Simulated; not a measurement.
Relaxed hypothetical TaAs (CsCl type):

```yaml
crystal:
  lattice:
    - [6.35623, 0.00000, 0.00000]
    - [0.00000, 3.17812, 0.00000]
    - [0.00000, 0.00000, 3.17812]
  atoms:
    - { symbol: Ta, position: [0.00000, 0.00000, 0.00000] }
    - { symbol: Ta, position: [0.50000, 0.00000, 0.00000] }
    - { symbol: As, position: [0.25000, 0.50000, 0.50000] }
    - { symbol: As, position: [0.75000, 0.50000, 0.50000] }
```

A phonon eigenvector at X = (0.5, 0.0, 0.0) is frozen into this cell: atom i moves by Q times the vector below, so Q is the largest atomic displacement, in Å. The cell is held. It is one choice among 2 degenerate patterns. (q is in reciprocal vectors of the primitive cell; the cell shown is doubled to hold the pattern.)

```tsv
atom	x	y	z
Ta1	0.000	0.000	1.000
Ta2	0.000	0.000	-1.000
```

Atoms not listed stay in place.

The numbers are results of PBEsol (plane waves to 420 eV, PAW, scalar-relativistic), not measurements. k mesh 8×15×15 (Γ-centred), Fermi-Dirac smearing 0.05 eV. The energy includes the smearing's −TS. With partly filled bands, energies and forces of such displacements shift with the k mesh and the smearing. Spin-orbit coupling is left out, though Ta is heavy. TaAs is run without spin polarisation. TaAs was placed on the CsCl prototype; in this space group it isn't among the measured cells at hand, so it is a hypothetical phase, unless it forms under other conditions. TaAs was relaxed with its symmetry unable to fall. The zero of ΔE is the undisplaced structure. The last digit holds for this mesh only.

```json
[
 {"Q (Å)": "-0.180", "ΔE (meV/cell)": "withheld"},
 {"Q (Å)": "-0.150", "ΔE (meV/cell)": "132.7"},
 {"Q (Å)": "-0.120", "ΔE (meV/cell)": "85.6"},
 {"Q (Å)": "-0.090", "ΔE (meV/cell)": "48.3"},
 {"Q (Å)": "-0.060", "ΔE (meV/cell)": "21.4"},
 {"Q (Å)": "-0.030", "ΔE (meV/cell)": "5.3"},
 {"Q (Å)": "0.000", "ΔE (meV/cell)": "0.0"},
 {"Q (Å)": "0.030", "ΔE (meV/cell)": "5.3"},
 {"Q (Å)": "0.060", "ΔE (meV/cell)": "21.4"},
 {"Q (Å)": "0.090", "ΔE (meV/cell)": "48.3"},
 {"Q (Å)": "0.120", "ΔE (meV/cell)": "85.6"},
 {"Q (Å)": "0.150", "ΔE (meV/cell)": "132.7"},
 {"Q (Å)": "0.180", "ΔE (meV/cell)": "withheld"}
]
```

Q: Fit an even polynomial form (powers 2, 4) to the given rows and predict ΔE at Q = -0.180.

A: Least squares on the 11 given rows: ΔE = (6002)·Q² + (-4527)·Q⁴, in meV/cell with Q in Å; root-mean-square residual 0.09 meV/cell. At -0.180 the fit gives 189.7 meV/cell; the calculation gives 188.8 meV/cell, so the extrapolation is off by 0.9 (+0.5 %). The quadratic term alone would give 194.5 meV/cell.

(A displaced cell: forces are minus the slopes of the energy, force constants its curvatures, and phonons follow from these.)
